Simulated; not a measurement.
An input:

Input:
```yaml
crystal:
  lattice:
    - [0.0, 3.3595004822, 3.3595004822]
    - [3.3595004822, 0.0, 3.3595004822]
    - [3.3595004822, 3.3595004822, 0.0]
  atoms:
    - { symbol: Sr, position: [0.0, 0.0, 0.0] }
    - { symbol: Te, position: [0.5, 0.5, 0.5] }
kpoints:
  mp_grid: { grid: [7, 7, 7] }
basis: { xc_grid: 2 }
hamiltonian:
  xc: pbe
  pseudopotentials: { kind: paw }
scf:
  occupations: { method: gaussian, width: 0.01 }
relax:
  f_tol: 0.01
  max_steps: 60
  cell: { stress_tol: 0.004 }
output: { eigenvalues: true }
```

Task: How many symmetry operations and irreducible k-points will the run report?

Result: 48 operations, 20 of 343 k-points.

Task: With a cutoff of 420 eV, how many plane waves at Γ?

Result: 1459.

It took about 7 core-seconds (a rough figure) on shared server cores.

Space group Fm-3m (rock salt). The cell was relaxed with PBE under the symmetry of its start. Spin–orbit coupling is left out wherever it is not named.

Potentials: the later of the program's two PAW sets.

The program is a plane-wave DFT code.
